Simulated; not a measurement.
## Zr₂PbSe₆: course of a relaxation

Computed with DFT PBE, scalar-relativistic, plane waves, PAW. Run with 420 eV cutoff, 6×6×6 k-mesh, Gaussian smearing of 0.10 eV, no spin polarisation.

What was changed: 1 of 3 Zr sites taken by Pb, cell and atoms relaxed.

Spin–orbit coupling is left out, which can shift energies with elements as heavy as these.

Command:

```bash
dft run input.yaml --threads 2 --pin off --max-ram 5120MiB --backend cpu --events-out ev --progress --plain --runs-dir out
```

Input:

```yaml
crystal:
  lattice:
    - [5.9381752746, 3.4284070933, 0.0]
    - [-5.9381752746, 3.4284070933, 0.0]
    - [0.0, 0.0, 6.2787126893]
  atoms:
    - { symbol: Pb, position: [0.6666666667, 0.3333333333, 0.0] }
    - { symbol: Zr, position: [0.0, 0.0, 0.0] }
    - { symbol: Zr, position: [0.3333333333, 0.6666666667, 0.0] }
    - { symbol: Se, position: [0.3333333333, 0.0, 0.7379478429] }
    - { symbol: Se, position: [0.6666666667, 0.6666666667, 0.7379478429] }
    - { symbol: Se, position: [0.0, 0.3333333333, 0.7379478429] }
    - { symbol: Se, position: [0.3333333333, 0.3333333333, 0.2620521571] }
    - { symbol: Se, position: [0.6666666667, 0.0, 0.2620521571] }
    - { symbol: Se, position: [0.0, 0.6666666667, 0.2620521571] }
basis:
  ecutwfc: 420
kpoints:
  mp_grid: { grid: [6, 6, 6] }
hamiltonian:
  xc: pbe
scf:
  occupations: { method: gaussian, width: 0.1 }
output:
  forces: true
  stress: true
  eigenvalues: true
relax:
  adjacent_minimum: "off"
  f_tol: 0.015
  max_steps: 60
  cell: { stress_tol: 0.15 }
```

F is the free energy. Steps run on the plane waves of an earlier cell, but the last one, and at times one on the way, on a freshly chosen basis, so a repeated geometry can differ a little in energy.

Steps:

```csv
step,F − F(1) (eV),largest force component (eV/Å),V (Å³/atom),P (GPa)
1,0.0000,0.865,28.406,-3.19
2,-0.4753,0.647,27.424,3.18
3,-0.6231,0.233,27.786,-0.94
4,-0.6518,0.008,27.883,-0.13
5,-0.6527,0.005,27.703,0.05
6,-0.6521,0.005,27.703,0.05
```

Relaxed structure:

```cif
data_structure
_symmetry_space_group_name_H-M 'P 1'
_symmetry_Int_Tables_number 1
_cell_length_a 6.7861
_cell_length_b 6.7861
_cell_length_c 6.2517
_cell_angle_alpha 90.000
_cell_angle_beta 90.000
_cell_angle_gamma 120.000
_cell_volume 249.33
loop_
_atom_site_label
_atom_site_type_symbol
_atom_site_fract_x
_atom_site_fract_y
_atom_site_fract_z
_atom_site_occupancy
Pb1 Pb 0.66667 0.33333 0.00000 1
Zr1 Zr 0.00000 0.00000 0.00000 1
Zr2 Zr 0.33333 0.66667 0.00000 1
Se1 Se 0.30029 0.96696 0.74004 1
Se2 Se 0.66667 0.69971 0.74004 1
Se3 Se 0.03304 0.33333 0.74004 1
Se4 Se 0.30029 0.33333 0.25996 1
Se5 Se 0.66667 0.96696 0.25996 1
Se6 Se 0.03304 0.69971 0.25996 1
```

Symmetry: P-31m, No. 162, trigonal system. The conventional cell has a = 6.786 Å, b = 6.786 Å, c = 6.252 Å, α = 90.00°, β = 90.00°, γ = 120.00°. Around Pb (site symmetry -3m) lie 6 Se at 2.97 Å. Zr (site symmetry 32) has 6 Se at 2.70 Å as nearest neighbours. Around Se (site symmetry m) lie 2 Zr at 2.70 Å and 1 Pb at 2.97 Å.

The run converged. Time: 2.2 min on 2 threads of Arm Neoverse V1, with other jobs on the host, peak memory 0.93 GiB.